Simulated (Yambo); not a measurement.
Yambo run on MoSeS (space group P-3m1, No. 164). The wavefunctions are norm-conserving PBE (stringent potentials; Quantum ESPRESSO, 104 Ry, scalar-relativistic) ones on a 6×6×1 mesh (44 occupied bands); a = b = 3.220 Å, c = 12.467 Å, α = β = 90.00°, γ = 120.00°.

Yambo input:

```
rim_cut
HF_and_locXC
RandQpts= 1000000
RandGvec= 1 Ry
EXXRLvcs= 104 Ry
VXCRLvcs= 416 Ry
% QPkrange
 1 | 1 | 44 | 45 |
 4 | 4 | 44 | 45 |
 5 | 5 | 44 | 45 |
 7 | 7 | 44 | 45 |
%
```

k points by index: 1 = Γ, 4 = M, 5 = (0.167, 0.167, 0), 7 = K.

Resulting energies as the program prints them:

```
#    K-point    Band    Eo [eV]    Ehf [eV]    Vxc [eV]    Vnlxc [eV]
#
    1    44    0.000000    -0.651897    -16.20437    -16.85626
    1    45    1.920103    6.211287    -15.67801    -11.38682
    4    44    -1.257791    -2.633076    -14.81366    -16.18895
    4    45    1.318878    6.182584    -18.55568    -13.69198
    5    44    -1.321406    -3.102881    -15.18346    -16.96493
    5    45    0.589049    4.545446    -15.68056    -11.72416
    7    44    -0.827859    -1.238609    -16.38649    -16.79724
    7    45    0.801182    4.982407    -17.61433    -13.43310
```
Exchange alone, without screening.

Spin-orbit coupling is not included.

Geometry relaxed with PBE+D3(BJ).

The structure is a Materials Project entry; no match was found in the copy of COD used, and its stability was not checked.
